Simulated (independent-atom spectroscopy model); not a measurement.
# Angle-resolved photoemission from 5.8 nm LiF on Si

Simulated: angle-resolved photoelectron peak ratio of a uniform film on a substrate, with effective attenuation lengths from TPP-2M inelastic mean free paths (nominal band gaps) corrected for elastic scattering by the single-scattering albedo, Dirac-Hartree-Slater cross sections, magic-angle geometry in the dipole approximation. Angles are from the surface normal. Film LiF (2.64 g/cm³) on Si (2.33 g/cm³), photon energy 9251.7 eV, peaks F 1s (film) and Si 1s (substrate).

Attenuation lengths: 22.8 nm for the film peak in the film, 20.1 nm for the substrate peak in the film and 12.1 nm in the substrate.

The ratio is R = R∞·[1 − exp(−d/(L_f cos θ))]/exp(−d/(L_s cos θ)), with L_f and L_s the first two lengths and R∞ = 0.3768 the ratio of the bulk signals, which holds the third.

| emission angle (°) | film/substrate ratio |
| --- | --- |
| 0 | 0.113 |
| 10 | 0.115 |
| 20 | 0.122 |
| 30 | 0.134 |
| 40 | 0.155 |
| 45 | 0.172 |
| 50 | 0.193 |
| 55 | 0.224 |
